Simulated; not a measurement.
Here is the system:

Pt₂Ge (space group P-62m)

```
Pt2Ge
1.0
    6.75720     0.00000     0.00000
   -3.37860     5.85191     0.00000
    0.00000     0.00000     3.46264
Ge Pt
3 6
Direct
  0.66667   0.33333   0.00000
  0.33333   0.66667   0.00000
  0.00000   0.00000   0.50000
  0.62287   0.00000   0.50000
  0.37713   0.37713   0.50000
  0.00000   0.62287   0.50000
  0.00000   0.28493   0.00000
  0.28493   0.00000   0.00000
  0.71507   0.71507   0.00000
```

The volume is varied about the relaxed value V₀ at fixed cell shape. The atoms relax within the cell's symmetry.

Level of theory: PBEsol (plane waves to 420 eV, PAW, scalar-relativistic). k mesh 8×8×13 (Γ-centred), Fermi-Dirac smearing 0.05 eV. Energies are smeared free energies. Stress and pressure are positive under compression. With the shape held, the modulus is that of even scaling; a crystal free to change shape is softer. Pt2Ge is run without spin polarisation. Pt2Ge was relaxed with its symmetry unable to fall. Spin-orbit coupling is left out, though Pt is heavy. This structure of Pt2Ge comes from the Materials Project and wasn't matched to a measured cell, so whether it has been observed is unchecked. The zero of ΔE is the relaxed starting cell.

The scan covers V/V₀ from 0.840 to 1.160 in 9 points.

### Question
What is ΔE at V/V₀ = 0.840?

### Answer
373 meV/atom.

### Question
What pressure does the cell carry at V/V₀ = 0.840?

### Answer
59.1 GPa.

### Question
What is ΔE at V/V₀ = 1.160?

### Answer
170 meV/atom.

(Under strain, the slope of the energy per volume gives the stress and its curvature an elastic modulus.)
